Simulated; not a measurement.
SiS₂ in space group Ibam (No. 72; S on 8j, Si on 4a) under volume change, PBE+D3(BJ) (plane waves, PAW), shape and atoms relaxed at each volume.

```tsv
V (Å³/atom)	E − E(relaxed) (meV/atom)	P (GPa)	gap on the k-mesh (eV)
21.670	9.8	1.65	2.40
22.384	4.0	0.97	2.47
23.098	?	?	?
23.813	0.0	0.00	2.62
24.527	0.7	-0.31	2.68
25.242	2.7	-0.54	2.75
25.956	?	?	?
```

Question: Complete the blanks.

Answer: 
- 23.098, E − E(relaxed) (meV/atom): 0.9
- 23.098, P (GPa): 0.42
- 23.098, gap on the k-mesh (eV): 2.54
- 25.956, E − E(relaxed) (meV/atom): 5.5
- 25.956, P (GPa): -0.72
- 25.956, gap on the k-mesh (eV): 2.81

Question: What does a third-order Birch–Murnaghan fit give for V₀, B₀ and B′?

Answer: V₀ = 23.82 Å³/atom, B₀ = 12.0 GPa, B′ = 8.2.

Question: How does the gap respond to pressure near equilibrium?

Answer: dE_g/d ln V ≈ 2.3 eV, so dE_g/dP = −(dE_g/d ln V)/B₀ ≈ -190 meV/GPa (for the gap sampled on this mesh).

The cell was relaxed with PBE+D3(BJ) under the symmetry of its start.

Potentials: the later of the program's two PAW sets.
